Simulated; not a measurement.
# C6H12N3PS: crystal against free molecules

The calculation used DFT PBE+D3(BJ), scalar-relativistic, plane waves, PAW.

Cutoff 420 eV; k points 6×6×6 on the computed 23-atom cell (Γ-centred); Gaussian smearing, width 0.02 eV; no spin polarisation.

The relaxed primitive cell holds 1 C6H12N3PS (symmetry kept; residual pressure -0.02 GPa). Each molecule is also computed alone in a box with 9 Å or more between images, first as cut from the crystal, then relaxed.

```cif
data_structure
_symmetry_space_group_name_H-M 'R3m:H'
_symmetry_Int_Tables_number 160
_cell_length_a 9.2869
_cell_length_b 9.2869
_cell_length_c 8.1905
_cell_angle_alpha 90.000
_cell_angle_beta 90.000
_cell_angle_gamma 120.000
_cell_volume 611.77
loop_
_atom_site_label
_atom_site_type_symbol
_atom_site_symmetry_multiplicity
_atom_site_Wyckoff_symbol
_atom_site_fract_x
_atom_site_fract_y
_atom_site_fract_z
_atom_site_occupancy
H1 H 18 c 0.56562 0.93919 0.60392 1
H2 H 9 b 0.63402 0.81701 0.37912 1
H3 H 9 b 0.17307 0.08654 0.53404 1
P1 P 3 a 0.00000 0.00000 0.00594 1
C1 C 9 b 0.76795 0.53591 0.23349 1
C2 C 9 b 0.17168 0.08584 0.66829 1
S1 S 3 a 0.00000 0.00000 0.24627 1
N1 N 9 b 0.08868 0.17736 0.72221 1
```

Question: How strongly is the crystal bound?

Answer: -1.240 eV (-119.6 kJ/mol) a molecule against the relaxed free molecules, without zero-point or thermal terms. Free molecules keep the site symmetry that they have in the crystal, and one conformer stands for all of a formula. The molecules are strained by 0.021 eV each in the crystal, which takes 203.9 Å³ a molecule. The gap on the mesh is 4.18 eV in the crystal and 3.98 eV between the free molecule's highest filled and lowest empty level.

Cost: 3 runs of about 4.4 core-minutes in all, on Arm Neoverse V2 (shared hosts).